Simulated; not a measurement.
Co (nearly hcp (Mg type), P-3m1) under volume change, r²SCAN (plane waves, PAW), shape and atoms relaxed at each volume.

| V (Å³/atom) | E − E(relaxed) (meV/atom) | P (GPa) |
|---|---|---|
| 9.690 | 70.8 | 26.10 |
| 10.009 | 29.5 | 15.61 |
| 10.329 | 7.0 | 7.19 |
| 10.648 | 0.0 | 0.02 |
| 10.967 | 6.0 | -5.81 |
| 11.287 | 22.5 | -10.56 |
| 11.606 | 47.8 | -14.69 |

**Question.** What does a third-order Birch–Murnaghan fit give for V₀, B₀ and B′?

**Answer.** V₀ = 10.65 Å³/atom, B₀ = 214 GPa, B′ = 5.3.

The cell lies within 0.15 Å of space group P6_3/mmc (hcp (Mg type)). Its layers are unevenly spaced along c (z = 0.256 at the relaxed volume, against 0.25 in hcp). The shift all but vanishes at the smallest volume and grows steadily on expansion, so it is no chance remainder of the relaxation. Real hcp cobalt has evenly spaced layers. The cell was relaxed with r²SCAN under the symmetry of its start. The final state is ferromagnetic, chosen from 5 collinear starts compared on coarse meshes (ties went to the first, and starts can fall back to one state), not a proven ground state. Textbook magnetic order: ferromagnetic. Other orbital occupations within this spin state were not tried.

Potentials: the earlier of the program's two PAW sets. The files were generated under PBE; for other functionals the program regenerates the frozen cores, and for LDA and PBEsol the local potential too.
